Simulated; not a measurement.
An unnamed-code run. Input:

Unnamed-code input:
```yaml
crystal:
  lattice:
    - [2.4332235468, 0.0, 0.0]
    - [0.0, 2.4332235468, 0.0]
    - [0.0, 0.0, 2.4332235468]
  atoms:
    - { symbol: P, position: [0.0, 0.0, 0.0] }
kpoints:
  mp_grid: { grid: [17, 17, 17] }
  band_path:
    path:
      - [[0.0, 0.0, 0.0], [0.0, 0.5, 0.0], [0.5, 0.5, 0.0], [0.0, 0.0, 0.0], [0.5, 0.5, 0.5], [0.0, 0.5, 0.0]]  # Γ-X-M-Γ-R-X
      - [[0.5, 0.5, 0.5], [0.5, 0.5, 0.0]]  # R-M
    npoints: 18
hamiltonian:
  xc: r2scan
  pseudopotentials: { kind: paw }
scf:
  n_extra_bands: 8
  convergence: { dr2_threshold: 0.0000000001 }
  occupations: { method: gaussian, width: 0.05 }
checkpoint: { write: metal.run }
output:
  forces: true
  stress: true
  eigenvalues: true
  cutoff_correction: 700 eV
  dos:
    e_range: [-15.0, 12.0]
    de: 0.05
    nscf_kmesh: { grid: [25, 25, 25] }
    projected: { site_lists: { cell: [P] } }
```

Output (shortened):

```
Pseudopotentials: kind: paw
Pseudopotential: P, paw, valence charge 5
Functional definition: r2SCAN
Crystal: 1 atoms, lattice volume = 14.406 Å³
Basis set: ecut = 500 eV, 365 PW (Γ), exchange–correlation on 72×72×72 points (64 copies of the dense FFT grid, shifted against one another)
Bands: 11, of which v1, the nominal top of the filled ones, is band 3 counted from 1 (2 counted from 0)
Symmetry: 48 space group operations
Space group: Pm-3m (ITA 221), of the structure as read, at distance tolerance 2.4e-5 Å
k-points: 165 of 4913
PAW frozen core: P, regenerated for the run's functional
Initial wavefunctions: pseudopotential atomic-orbital guess
Eigensolver: davidson
Functional: x = r2scan, c = r2scan; τ floored in thin density (d = 2e-4 eV/Å³)
SCF iter   1: F=—  HF=-758.998055 eV  |F-HF|=—  |Δ(HF+E_count)|=         —  Δρ=5.75e-3  dr2=2.45e-3  dr2_τ=5.90e-3  ethr=1.77e-3  ⟨swp⟩=6.4  Hψ=14121  notcnv=0  defer=36
all-band conjugate gradients solve this SCF's bands
preconditioner: auto → none
SCF iter   2: F=—  HF=-759.022626 eV  |F-HF|=—  |Δ(HF+E_count)|=   2.46e-2  Δρ=3.42e-3  dr2=8.95e-4  dr2_τ=2.37e-5  ethr=4.91e-5  ⟨swp⟩=2.3  Hψ=4546  notcnv=0  defer=494
SCF iter   3: F=—  HF=-759.023030 eV  |F-HF|=—  |Δ(HF+E_count)|=   4.05e-4  Δρ=4.33e-4  dr2=2.31e-5  dr2_τ=1.50e-6  ethr=1.79e-5  ⟨swp⟩=2.5  Hψ=1844  notcnv=0  defer=494
SCF iter   4: F=—  HF=-759.023049 eV  |F-HF|=—  |Δ(HF+E_count)|=   1.89e-5  Δρ=1.27e-4  dr2=1.89e-6  dr2_τ=7.42e-8  ethr=4.62e-7  ⟨swp⟩=2.0  Hψ=1727  notcnv=0  defer=494
SCF iter   5: F=—  HF=-759.023051 eV  |F-HF|=—  |Δ(HF+E_count)|=   1.65e-6  Δρ=1.11e-5  dr2=1.18e-8  dr2_τ=7.00e-10  ethr=3.78e-8  ⟨swp⟩=2.2  Hψ=1726  notcnv=0  defer=494
SCF iter   6: F=—  HF=-759.023052 eV  |F-HF|=—  |Δ(HF+E_count)|=   7.69e-7  Δρ=3.70e-7  dr2=1.76e-11  dr2_τ=1.22e-12  ethr=2.00e-12  ⟨swp⟩=8.9  Hψ=11413  notcnv=0
SCF iter   7: F=-759.023052 eV  HF=-759.023052 eV  |F-HF|=4.55e-13  |Δ(HF+E_count)|=  2.16e-12  Δρ=1.71e-8  dr2=2.11e-14  dr2_τ=1.67e-15  ethr=1.00e-12  ⟨swp⟩=2.8  Hψ=4338  notcnv=0
SCF 1 converged in 7 iterations: F = -759.023052 eV  dr2 = 2.11e-14
NSCF: frozen V_eff on 110 k-points
NSCF: frozen V_eff on 455 k-points
SCF converged after 7 iterations
Free energy (F): -759.023052 eV
Harris-Foulkes:  -759.023052 eV  (|F-HF|=4.55e-13)
Internal energy: -759.022542 eV  (E = F + TS)
E sigma→0 (E₀):  -759.022797 eV
Entropy (-TS):   -0.000510 eV (-0.510 meV/atom)
Estimated correction to a cutoff of 700 eV: -0.000454 eV
Fermi energy:    11.108090 eV
--- Per-component energies (eV) ---
  E_band       = 20.235287
  E_kinetic    = 71.714196
  E_local      = -24.208721  (includes V_loc(G=0)·N_el)
  E_nonlocal   = 32.614578
  E_hartree    = 5.587936
  E_xc         = -59.125703
  E_vxc        = -66.404504  (∫ρ·V_xc dr)
  E_paw        = -575.627406  (= ΣΔE_a)
  E_vpaw       = -7.737592  (= ΣTr[D̂ρ^β])
  E_aug_tail   = 0.000000  (compensation charges beyond the density's cutoff)
  E_vtau       = 3.081457  (kinetic-family band-sum trace: ∫τ·v_τ [+ j·A + Jᵃ·Aᵃ] dr)
  E_ewald      = -209.886582
  E_core_change = -0.090842  (= ΣΔE_core)
  E_smearing   = -0.000510  (= −TS)
  E_closure    = 0.000000  (closes the sum)
  Σ components = -759.023052   (vs F -759.023052, Δ=0.00e0)
  [band-id]    e_kinetic+e_local+e_nonlocal+2·e_hartree+e_vxc+e_vpaw+e_augmentation_tail+e_vtau = 20.235287   (vs E_band 20.235287, Δ=4.88e-7)
--- Forces (eV/Å), atoms counted from 1 ---
  atom   1  P      0.00000000     0.00000000     0.00000000
  max |Σ_I F_I| component: 0.0 eV/Å
--- Stress (GPa, compression-positive) ---
        0.010483       0.000000       0.000000
        0.000000       0.010483       0.000000
        0.000000       0.000000       0.010483
  P = ⅓ Tr σ = 0.0105 GPa (0.105 kbar)
  The stress holds the Pulay correction. Without it, at fixed plane waves, as pw.x and ABINIT print it: P = -0.0124 GPa
  The stress includes an estimate of the error left by incomplete SCF convergence (largest component  0.0000 GPa …
--- Band table (eV; the first three rows and the last of 165) ---
  k-point 0: bands = ["-6.2801", "16.5685", "16.5685", "16.5685", "18.2008", "18.2008", "26.8954", "36.1920", "36.1920", "36.1920", "45.5720"]
  k-point 1: bands = ["-6.1964", "14.9394", "16.6353", "16.6353", "18.2656", "19.7371", "27.1660", "35.6405", "35.6405", "36.2335", "44.6153"]
  k-point 2: bands = ["-5.9461", "12.7167", "16.8339", "16.8339", "18.4568", "21.6306", "28.0110", "34.3021", "34.3021", "36.3546", "42.1942"]
  k-point 164: bands = ["7.8967", "8.7692", "8.7692", "10.5540", "16.2040", "16.2436", "16.2436", "23.3966", "42.7843", "42.7843", "52.9568"]
  band table: 11 of 11 bands, residual norms ≤ 1.0e-3 eV
```

Cost: around 11 core-seconds (rough) on shared cores.

This is a known high-pressure phase of the composition, computed here at zero pressure and temperature. Symmetry was held in the r²SCAN relaxation; phonons on a 5×5×5 q-mesh show no instability, but that mesh holds none of the zone-boundary points X, M and R.

Potentials: the later of the program's two PAW sets.

The unnamed code is a plane-wave DFT program.
